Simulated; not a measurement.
A run. Input:

Input:
```yaml
crystal:
  lattice:
    - [5.496000795, 0.0, 0.0]
    - [0.0, 4.0061349293, 0.0]
    - [0.0, 0.0, 7.5785049265]
  atoms:
    - { symbol: Ge, position: [0.7851561971, 0.75, 0.105031422] }
    - { symbol: Ge, position: [0.2148438029, 0.25, 0.894968578] }
    - { symbol: Ge, position: [0.7148438029, 0.25, 0.605031422] }
    - { symbol: Ge, position: [0.2851561971, 0.75, 0.394968578] }
    - { symbol: Rh, position: [0.4695471705, 0.75, 0.7033809809] }
    - { symbol: Rh, position: [0.5304528295, 0.25, 0.2966190191] }
    - { symbol: Rh, position: [0.0304528295, 0.25, 0.2033809809] }
    - { symbol: Rh, position: [0.9695471705, 0.75, 0.7966190191] }
    - { symbol: Rh, position: [0.3386148155, 0.75, 0.0694684212] }
    - { symbol: Rh, position: [0.6613851845, 0.25, 0.9305315788] }
    - { symbol: Rh, position: [0.1613851845, 0.25, 0.5694684212] }
    - { symbol: Rh, position: [0.8386148155, 0.75, 0.4305315788] }
kpoints:
  mp_grid: { grid: [8, 10, 6] }
  band_path:
    path:
      - [[0.0, 0.0, 0.0], [0.5, 0.0, 0.0], [0.5, 0.5, 0.0], [0.0, 0.5, 0.0], [0.0, 0.0, 0.0], [0.0, 0.0, 0.5], [0.5, 0.0, 0.5], [0.5, 0.5, 0.5], [0.0, 0.5, 0.5], [0.0, 0.0, 0.5]]  # Γ-X-S-Y-Γ-Z-U-R-T-Z
      - [[0.5, 0.0, 0.0], [0.5, 0.0, 0.5]]  # X-U
      - [[0.0, 0.5, 0.0], [0.0, 0.5, 0.5]]  # Y-T
      - [[0.5, 0.5, 0.0], [0.5, 0.5, 0.5]]  # S-R
    npoints: 9
hamiltonian:
  xc: r2scan
  pseudopotentials: { kind: paw }
scf:
  n_extra_bands: 24
  convergence: { dr2_threshold: 0.0000000001 }
  occupations: { method: gaussian, width: 0.05 }
checkpoint: { write: metal.run }
output:
  forces: true
  stress: true
  eigenvalues: true
  cutoff_correction: 700 eV
  dos:
    e_range: [-15.0, 12.0]
    de: 0.05
    nscf_kmesh: { grid: [11, 16, 8] }
    projected: { site_lists: { cell: [Ge, Rh] } }
```

Output (shortened):

```
Pseudopotential: Ge, paw, valence charge 14
Pseudopotential: Rh, paw, valence charge 17
Functional definition: r2SCAN
Crystal: 12 atoms, lattice volume = 166.861 Å³
Basis set: ecut = 500 eV, 4245 PW (Γ), exchange–correlation on 180×120×240 points (64 copies of the dense FFT grid, shifted against one another)
Bands: 120, of which v1, the nominal top of the filled ones, is band 96 counted from 1 (95 counted from 0)
Symmetry: 8 space group operations
Space group: Pnma (ITA 62), of the structure as read, at distance tolerance 5.5e-5 Å
k-points: 120 of 480
SCF iter   1: F=—  HF=-68539.293909 eV  |F-HF|=—  |Δ(HF+E_count)|=         —  Δρ=1.07e-2  dr2=5.81e-2  dr2_τ=9.22e-2  ethr=1.77e-3  ⟨swp⟩=5.5  Hψ=49737  notcnv=0  defer=641
preconditioner: auto → Kerker (q_TF=auto, 2.793 Å⁻¹)
SCF iter   2: F=—  HF=-68539.425847 eV  |F-HF|=—  |Δ(HF+E_count)|=   1.32e-1  Δρ=5.97e-3  dr2=2.44e-2  dr2_τ=2.01e-3  ethr=3.02e-5  ⟨swp⟩=2.0  Hψ=25188  notcnv=0  defer=1932
SCF iter   3: F=—  HF=-68539.430509 eV  |F-HF|=—  |Δ(HF+E_count)|=   4.66e-3  Δρ=2.72e-3  dr2=5.71e-3  dr2_τ=8.44e-4  ethr=1.27e-5  ⟨swp⟩=2.3  Hψ=16778  notcnv=0  defer=1932
SCF iter   4: F=—  HF=-68539.432759 eV  |F-HF|=—  |Δ(HF+E_count)|=   2.25e-3  Δρ=1.01e-3  dr2=2.31e-3  dr2_τ=2.25e-4  ethr=2.97e-6  ⟨swp⟩=2.0  Hψ=17762  notcnv=0  defer=1932
SCF iter   5: F=—  HF=-68539.432636 eV  |F-HF|=—  |Δ(HF+E_count)|=   1.23e-4  Δρ=3.87e-4  dr2=2.01e-4  dr2_τ=2.27e-5  ethr=1.20e-6  ⟨swp⟩=2.9  Hψ=20264  notcnv=0  defer=1932
SCF iter   6: F=—  HF=-68539.432729 eV  |F-HF|=—  |Δ(HF+E_count)|=   9.33e-5  Δρ=1.24e-4  dr2=2.48e-5  dr2_τ=9.13e-7  ethr=1.04e-7  ⟨swp⟩=2.0  Hψ=17696  notcnv=0  defer=1932
SCF iter   7: F=—  HF=-68539.432752 eV  |F-HF|=—  |Δ(HF+E_count)|=   2.26e-5  Δρ=3.54e-5  dr2=2.11e-6  dr2_τ=6.00e-8  ethr=1.29e-8  ⟨swp⟩=2.0  Hψ=20160  notcnv=0  defer=1932
SCF iter   8: F=—  HF=-68539.432525 eV  |F-HF|=—  |Δ(HF+E_count)|=   2.26e-4  Δρ=1.36e-5  dr2=2.23e-7  dr2_τ=1.81e-8  ethr=1.10e-9  ⟨swp⟩=2.0  Hψ=20569  notcnv=0  defer=1932
SCF iter  12: F=-68539.432526 eV  HF=-68539.432526 eV  |F-HF|=4.37e-11  |Δ(HF+E_count)|=  2.33e-10  Δρ=1.77e-7  dr2=3.46e-11  dr2_τ=3.26e-12  ethr=1.00e-12  ⟨swp⟩=8.8  Hψ=61162  notcnv=0
SCF 1 converged in 12 iterations: F = -68539.432526 eV  dr2 = 3.46e-11
NSCF: frozen V_eff on 112 k-points
NSCF: frozen V_eff on 270 k-points
SCF converged after 12 iterations
Free energy (F): -68539.432526 eV
Harris-Foulkes:  -68539.432526 eV  (|F-HF|=4.37e-11)
Internal energy: -68539.420510 eV  (E = F + TS)
E sigma→0 (E₀):  -68539.426518 eV
Entropy (-TS):   -0.012016 eV (-1.001 meV/atom)
Estimated correction to a cutoff of 700 eV: -0.015311 eV
Fermi energy:    19.731377 eV
--- Per-component energies (eV) ---
  E_band       = -1124.613947
  E_kinetic    = 5058.712452
  E_local      = -20473.024326  (includes V_loc(G=0)·N_el)
  E_nonlocal   = 4541.880616
  E_hartree    = 7941.486201
  E_xc         = -2017.710471
  E_vxc        = -2796.893810  (∫ρ·V_xc dr)
  E_paw        = -36986.060080  (= ΣΔE_a)
  E_vpaw       = -3525.279614  (= ΣTr[D̂ρ^β])
  E_aug_tail   = 0.005190  (compensation charges beyond the density's cutoff)
  E_vtau       = 187.013189  (kinetic-family band-sum trace: ∫τ·v_τ [+ j·A + Jᵃ·Aᵃ] dr)
  E_ewald      = -26597.407353
  E_core_change = -7.302738  (= ΣΔE_core)
  E_smearing   = -0.012016  (= −TS)
  E_closure    = 0.000000  (closes the sum)
  Σ components = -68539.432526   (vs F -68539.432526, Δ=0.00e0)
  [band-id]    e_kinetic+e_local+e_nonlocal+2·e_hartree+e_vxc+e_vpaw+e_augmentation_tail+e_vtau = -1124.613903   (vs E_band -1124.613947, Δ=4.41e-5)
--- Forces (eV/Å), atoms counted from 1 ---
  atom   1  Ge     0.00086138     0.00000000    -0.00024490
  atom   2  Ge    -0.00086138     0.00000000     0.00024490
  atom   3  Ge    -0.00086138     0.00000000    -0.00024490
  atom   4  Ge     0.00086138     0.00000000     0.00024490
  atom   5  Rh    -0.00075349     0.00000000     0.00123802
  atom   6  Rh     0.00075349     0.00000000    -0.00123802
  atom   7  Rh     0.00075349     0.00000000     0.00123802
  atom   8  Rh    -0.00075349     0.00000000    -0.00123802
  atom   9  Rh    -0.00043385     0.00000000    -0.00012475
  atom  10  Rh     0.00043385     0.00000000     0.00012475
  atom  11  Rh     0.00043385     0.00000000    -0.00012475
  atom  12  Rh    -0.00043385     0.00000000     0.00012475
  max |Σ_I F_I| component: 2.43e-17 eV/Å
--- Stress (GPa, compression-positive) ---
        0.006832       0.000000       0.000000
        0.000000       0.012742       0.000000
        0.000000       0.000000       0.012871
  P = ⅓ Tr σ = 0.0108 GPa (0.108 kbar)
--- Band table (eV; the first three rows and the last of 120) ---
  k-point 0: bands = ["-60.8948", "-60.8854", "-60.8700", "-60.8676", "-60.7901", "-60.7837", "-60.7721", "-60.7716", "-28.1663", "-28.1449", "-28.1194", "-28.0954", "-28.0826", "-28.0766", "-28.0660", "-28.0627", "-28.0618", "-28.0215", "-27.9725", …
  k-point 1: bands = ["-60.8943", "-60.8862", "-60.8697", "-60.8677", "-60.7897", "-60.7841", "-60.7721", "-60.7716", "-28.1634", "-28.1422", "-28.1192", "-28.1002", "-28.0982", "-28.0857", "-28.0683", "-28.0475", "-28.0424", "-28.0233", "-27.9762", …
  k-point 2: bands = ["-60.8927", "-60.8881", "-60.8691", "-60.8680", "-60.7884", "-60.7852", "-60.7720", "-60.7717", "-28.1547", "-28.1344", "-28.1235", "-28.1153", "-28.1052", "-28.1047", "-28.0563", "-28.0300", "-28.0262", "-28.0213", "-27.9897", …
  k-point 119: bands = ["-60.8769", "-60.8769", "-60.8769", "-60.8769", "-60.7818", "-60.7818", "-60.7818", "-60.7818", "-28.1388", "-28.1388", "-28.1388", "-28.1388", "-28.0906", "-28.0906", "-28.0906", "-28.0906", "-28.0085", "-28.0085", "-28.0085", …
```

Cost: roughly 14 core-minutes on shared cores.

The first step of the workflow began from a Materials Project structure, measured or hypothetical; the Crystallography Open Database files this formula in space group No. 62, but the cells were not matched. Its standing as an ambient phase is unchecked. The cell was relaxed with r²SCAN under the symmetry of its start; whether a distortion lowers the energy is not shown. The run is not spin-polarised. Scalar-relativistic: spin–orbit coupling is off unless named, which matters more the heavier the elements.

Potentials: the later of the program's two PAW sets.

The program is a plane-wave DFT code.
